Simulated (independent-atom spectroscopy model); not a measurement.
Simulated: angle-resolved photoelectron peak ratio of a uniform film on a substrate, with effective attenuation lengths from TPP-2M inelastic mean free paths (nominal band gaps) corrected for elastic scattering by the single-scattering albedo, Dirac-Hartree-Slater cross sections, magic-angle geometry in the dipole approximation. Angles are from the surface normal. Film NiO (6.4 g/cm³) on Si (2.33 g/cm³), photon energy 9251.7 eV, peaks Ni 1s (film) and Si 1s (substrate).

Attenuation lengths: 1.41 nm for the film peak in the film, 8.91 nm for the substrate peak in the film and 12.1 nm in the substrate.

Q: The model is R = R∞·[1 − exp(−d/(L_f cos θ))]/exp(−d/(L_s cos θ)), with L_f and L_s the lengths of the film and substrate peaks in the film, and R∞ = 1.455 the ratio of the two bulk signals. How thick is the film?

| emission angle (°) | film/substrate ratio |
| --- | --- |
| 0 | 8.76 |
| 10 | 9.00 |
| 20 | 9.83 |
| 30 | 11.6 |
| 40 | 15.2 |
| 45 | 18.4 |
| 50 | 23.7 |
| 55 | 33.3 |

A: d = 16 nm. At normal emission 1 − exp(−d/L_f) = 1.00 and exp(−d/L_s) = 0.166, which gives R ≈ 8.76.
